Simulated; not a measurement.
VN (rock salt) is sheared across one {100} plane: the third cell vector gains the shift, so faults repeat every 6.2 Å. The cut lies between planes 2.06 Å apart; the cell height is held.

```
CELL_PARAMETERS angstrom
      2.91102     0.00000     0.00000
      0.00000     2.91102     0.00000
      1.45551     1.45551     6.17521
ATOMIC_POSITIONS crystal
  N  0.00000 0.00000 0.83333
  N  0.33333 0.33333 0.16667
  N  0.66667 0.66667 0.50000
  V  0.50000 0.50000 0.83333
  V  0.83333 0.83333 0.16667
  V  0.16667 0.16667 0.50000
```

In-plane vectors a = (2.911, 0.000) Å, b = (0.000, 2.911) Å, area 8.47 Å². The shift is s times the vector a (length 2.911 Å), so s = 1 restores the start. The shift is rigid: no atom relaxes. γ = [E(shift) − E(0)] / area.

These are PBE (plane waves to 420 eV, PAW, scalar-relativistic) values and carry that method's errors. k mesh 14×14×14 (Γ-centred), Fermi-Dirac smearing 0.05 eV. Energies are extrapolated to zero smearing. Compression counts positive. With partly filled bands, the k mesh leaves noise in γ, roughly 0.02 J/m² as judged from a few cases. Faults lie only 6.2 Å apart, and holding the cell height and the atoms raises γ above its relaxed value. VN is run without spin polarisation. VN was relaxed with its symmetry unable to fall. γ is measured from zero shift.

| shift (Å) | γ (meV/Å²) | σ normal to the fault (GPa) |
|---|---|---|
| 0.000 | 0 | 0.3 |
| 0.243 | 6 | -0.7 |
| 0.485 | 23 | -2.2 |
| 0.728 | 58 | -1.2 |
| 0.970 | 107 | 4.3 |
| 1.213 | 149 | 11.6 |
| 1.456 | 164 | 14.5 |
| 1.698 | 149 | 11.6 |
| 1.941 | 107 | 4.3 |
| 2.183 | 58 | -1.2 |
| 2.426 | 23 | -2.2 |
| 2.668 | 6 | -0.7 |

Derived quantities:

The highest computed γ on the line comes out as 2.64 J/m² and the steepest slope dγ/d(shift) before the first maximum (spline) is 34 GPa. Position of the highest point: s = 0.500. Local minima between the ends: no computed point is one.

The 12 points together took roughly 10 core-minutes.

(The slope of γ gives the shear force per area between the displaced halves; near zero shift its curvature is an elastic stiffness.)
